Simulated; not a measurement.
hypothetical Pd (diamond)

```yaml
crystal:
  lattice:
    - [0.00000, 2.90459, 2.90459]
    - [2.90459, 0.00000, 2.90459]
    - [2.90459, 2.90459, 0.00000]
  atoms:
    - { symbol: Pd, position: [0.75000, 0.75000, 0.75000] }
    - { symbol: Pd, position: [0.50000, 0.50000, 0.50000] }
```

The slice is a {100} plane (indices of the conventional cell) through the point (0.500, 0.500, 0.500) (fractional), spanned by u = [100] and v = [0 1 -1] in vectors of this cell: u (4.11 Å) and v (4.11 Å, at 90° to u). It covers one period; positions are fractions (u, v).

These are PBE (plane waves to 420 eV, PAW, scalar-relativistic) values and carry that method's errors. k mesh 14×14×14. Inside the PAW spheres the values are not all-electron values, and peaks at nuclei hang on which shells count as valence. Pd is run without spin polarisation. Pd was placed on the diamond prototype; in this space group it isn't among the measured cells at hand, so it is a hypothetical phase, unless it forms under other conditions; the measured ambient cells at hand have space group No. 225. Pd was relaxed with its symmetry unable to fall.

### Question
Predict the map of the electrostatic potential energy of an electron, from the cell's mean on the slice.

### Answer
```
|xxxxxxxxxxxx  ::++**##########**++::  xxxxxxxxxx|
|xxxxxxxxxxxx  --++**##########**++--  xxxxxxxxxx|
|xxxxxxxxxxxx..==**##############**==..xxxxxxxxxx|
|xxxxxxxxxx  --**####%%%%%%%%%%####**--  xxxxxxxx|
|xxxxxxxx  --++####%%%%%%%%%%%%%%####++--  xxxxxx|
|      ..--++####%%%%%%@@@@@@%%%%%%####++--..    |
|::::--==**####%%%%@@@@@@@@@@@@@@%%%%####**==--::|
|++++++**####%%%%@@@@@@@@@@@@@@@@@@%%%%####**++++|
|******####%%%%@@@@@@@@@@@@@@@@@@@@@@%%%%####****|
|**######%%%%%%@@@@@@@@@@@@@@@@@@@@@@%%%%%%######|
|########%%%%@@@@@@@@@@@@@@@@@@@@@@@@@@%%%%######|
|########%%%%@@@@@@@@@@@@@@@@@@@@@@@@@@%%%%######|
|########%%%%@@@@@@@@@@@@@@@@@@@@@@@@@@%%%%######|
|**######%%%%%%@@@@@@@@@@@@@@@@@@@@@@%%%%%%######|
|******####%%%%@@@@@@@@@@@@@@@@@@@@@@%%%%####****|
|++++++**####%%%%@@@@@@@@@@@@@@@@@@%%%%####**++++|
|::::--==**####%%%%@@@@@@@@@@@@@@%%%%####**==--::|
|      ..--++####%%%%%%@@@@@@%%%%%%####++--..    |
|xxxxxxxx  --++####%%%%%%%%%%%%%%####++--  xxxxxx|
|xxxxxxxxxx  --**####%%%%%%%%%%####**--  xxxxxxxx|
|xxxxxxxxxxxx..==**##############**==..xxxxxxxxxx|
|xxxxxxxxxxxx  --++**##########**++--  xxxxxxxxxx|
|xxxxxxxxxxxx  ::++**##########**++::  xxxxxxxxxx|
|xxxxxxxxxxxx  ::++****######****++::  xxxxxxxxxx|
```
Scale: ten equal steps from 0.00 (start of ' ') to 8.52 (end of '@'), in the order ' .:-=+*#%@'. Values: electrostatic potential energy of an electron, from the cell's mean, in eV. The map has 24 points along u (two characters each, u = 0 at the left) and 24 along v (v = 0 in the bottom row). Points within 1 Å of a nucleus are blanked (x), as the pseudised field means little there. Values under 0 eV are set to 0. The zero, the cell's mean, hangs on the PAW cores.
